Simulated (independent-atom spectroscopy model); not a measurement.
**X-ray reflectivity of CaF₂ / Ga₂O₃ / SrTiO₃**

Model calculation of the specular X-ray reflectivity by Parratt recursion with Névot-Croce roughness and Henke factors; no beam divergence or background; θ is the grazing angle of incidence, not 2θ. Photon energy 6930.3 eV; layers from the top.

| layer | density (g/cm³) | thickness (nm) | roughness of its top (nm) |
| --- | --- | --- | --- |
| CaF₂ | 2.8 | 3.05 | 0.71 |
| Ga₂O₃ | 5.48 | 2.11 | 0.63 |
| SrTiO₃ | 5.12 | substrate | 0.48 |

(θ (°), log₁₀ R): (0.100, -0.01), (0.150, -0.02), (0.200, -0.03), (0.250, -0.04), (0.300, -0.06), (0.350, -0.15), (0.400, -0.82), (0.450, -1.31), (0.500, -1.69), (0.550, -2.03), (0.600, -2.35), (0.650, -2.69), (0.700, -3.04), (0.750, -3.45), (0.800, -3.97), (0.850, -4.77), (0.900, -5.76), (0.950, -4.72), (1.000, -4.33), (1.050, -4.14), (1.100, -4.03), (1.150, -3.98), (1.200, -3.96), (1.250, -3.96), (1.300, -3.99), (1.350, -4.03), (1.400, -4.09), (1.450, -4.16), (1.500, -4.24), (1.550, -4.33), (1.600, -4.43), (1.650, -4.54), (1.700, -4.65), (1.750, -4.78), (1.800, -4.92), (1.850, -5.06), (1.900, -5.21), (1.950, -5.37), (2.000, -5.54), (2.050, -5.72), (2.100, -5.91), (2.150, -6.10), (2.200, -6.30), (2.250, -6.52), (2.300, -6.75), (2.350, -7.00), (2.400, -7.28), (2.450, -7.62), (2.500, -8.04), (2.550, -8.57)

The reflectivity stays below one half from 0.4° on. Away from its ends the grid shows 1 minimum deeper than 0.02 in log₁₀ R, and log₁₀ R is -8.6 at 2.55°.
